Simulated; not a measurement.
Mn₅Ge₃:
```yaml
crystal:
  lattice:
    - [7.01342, 0.00000, 0.00000]
    - [-3.50671, 6.07380, 0.00000]
    - [0.00000, 0.00000, 4.87539]
  atoms:
    - { symbol: Mn, position: [0.24500, 0.24500, 0.75000] }
    - { symbol: Mn, position: [0.75500, 0.75500, 0.25000] }
    - { symbol: Mn, position: [0.00000, 0.24500, 0.25000] }
    - { symbol: Mn, position: [0.00000, 0.75500, 0.75000] }
    - { symbol: Mn, position: [0.75500, 0.00000, 0.75000] }
    - { symbol: Mn, position: [0.24500, 0.00000, 0.25000] }
    - { symbol: Mn, position: [0.33333, 0.66667, 0.00000] }
    - { symbol: Mn, position: [0.66667, 0.33333, 0.00000] }
    - { symbol: Mn, position: [0.66667, 0.33333, 0.50000] }
    - { symbol: Mn, position: [0.33333, 0.66667, 0.50000] }
    - { symbol: Ge, position: [0.60627, 0.00000, 0.25000] }
    - { symbol: Ge, position: [0.39373, 0.00000, 0.75000] }
    - { symbol: Ge, position: [0.60627, 0.60627, 0.75000] }
    - { symbol: Ge, position: [0.39373, 0.39373, 0.25000] }
    - { symbol: Ge, position: [0.00000, 0.60627, 0.25000] }
    - { symbol: Ge, position: [0.00000, 0.39373, 0.75000] }
```

Relaxed with PBEsol. The run started spin-polarised and ended ferromagnetic. Special points in fractions of this cell's reciprocal vectors: Γ (0.000, 0.000, 0.000); M (0.500, 0.000, 0.000); K (0.333, 0.333, 0.000); A (0.000, 0.000, 0.500); L (0.500, 0.000, 0.500); H (0.333, 0.333, 0.500).

Problem. List the band energies nearest the Fermi level at these points for PBEsol in a plane-wave PAW code.

Solution. In eV from the Fermi level; about four levels below and three above (degenerate sets whole), none deeper than 8.9 eV; points with the same levels are listed once.

| k | below | above |
|---|---|---|
| Γ ↑ | -0.34 -0.34 -0.21 -0.12 | 1.02 1.02 1.16 1.16 |
| M ↑ | -0.40 -0.39 -0.30 -0.27 | 0.18 0.33 0.92 |
| K ↑ | -0.40 -0.29 -0.29 -0.27 | 1.09 1.09 1.14 |
| A ↑ | -0.58 -0.58 -0.58 -0.58 -0.39 -0.39 | 0.02 0.02 0.02 0.02 |
| L ↑ | -0.65 -0.65 -0.46 -0.46 | 0.10 0.10 0.44 0.44 |
| H ↑ | -0.20 -0.20 -0.20 -0.20 | 0.26 0.26 1.94 1.94 |
| Γ ↓ | -0.92 -0.92 -0.32 -0.32 | 0.17 0.17 0.31 |
| M ↓ | -0.90 -0.85 -0.51 -0.11 | 0.08 0.33 0.38 |
| K ↓ | -0.99 -0.99 -0.97 -0.27 -0.27 | 0.24 0.28 0.28 |
| A ↓ | -0.06 -0.06 -0.06 -0.06 -0.01 -0.01 | 0.80 0.80 0.80 0.80 |
| L ↓ | -0.68 -0.68 -0.68 -0.68 -0.06 -0.06 | 0.01 0.01 0.24 0.24 |
| H ↓ | -0.19 -0.19 -0.19 -0.19 | 0.21 0.21 0.57 0.57 |

Space group P6_3/mcm. The first step of the workflow began from a Materials Project structure, measured or hypothetical; the Crystallography Open Database copy checked does not list it. Its standing as an ambient phase is unchecked. The cell was relaxed with PBEsol under the symmetry of its start; its stability against distortions is not shown here. Spin order of the final state: ferromagnetic, the only order run, not a proven ground state. Scalar-relativistic: spin–orbit coupling is off unless named, which matters more the heavier the elements.

Potentials: the later of the program's two PAW sets.
